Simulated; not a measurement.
# CuRhO$_{2}$, first-principles data

CuRhO₂:
```
CELL_PARAMETERS angstrom
      1.56117     0.90134     5.70513
     -1.56117     0.90134     5.70513
      0.00000    -1.80269     5.70513
ATOMIC_POSITIONS crystal
  Rh 0.50000 0.50000 0.50000
  Cu 0.00000 0.00000 0.00000
  O  0.10787 0.10787 0.10787
  O  0.89213 0.89213 0.89213
```

Space group R-3m (No. 166); conventional cell a = 3.1223 Å, b = 3.1223 Å, c = 17.1154 Å, α = 90.00°, β = 90.00°, γ = 120.00°.

Method: PBE (plane waves, PAW). Geometry: relaxed at this level of theory. Other levels are named where they apply.

**Cell and energy**

- Volume per atom = 12.04 Å³
- Density = 6.84 g/cm³
- Formation energy from the elements (no fitted shifts) = -0.61 eV/atom

**Electronic structure**

- Band gap = 0.65 eV (indirect)
- Valence-band maximum = on the S2–F line, 14 % of the way from S2 (k = 0.000, 0.365, -0.365 in fractions of the reciprocal vectors)
- Conduction-band minimum = off the standard path, at k = (0.094, 0.422, 0.422) in fractions of the reciprocal vectors
- Smallest direct gap on the standard path = 1.02 eV
- Electron effective mass = 0.38, 0.55, 0.95 mₑ (principal values)

**Mechanics**

Bulk modulus (Birch–Murnaghan fit): 153 GPa
Pressure derivative B′: 3.8

The workflow started from an entry of the Crystallography Open Database (COD). Its standing as an ambient phase is unchecked. Symmetry was held in the PBE relaxation; whether a distortion lowers the energy is not shown. No spin polarisation was allowed. No Hubbard U is applied. The references are the lowest solids computed at this level, not always the standard phases (solids in place of the gases). Spin–orbit coupling is left out wherever it is not named.

Potentials: the later of the program's two PAW sets.
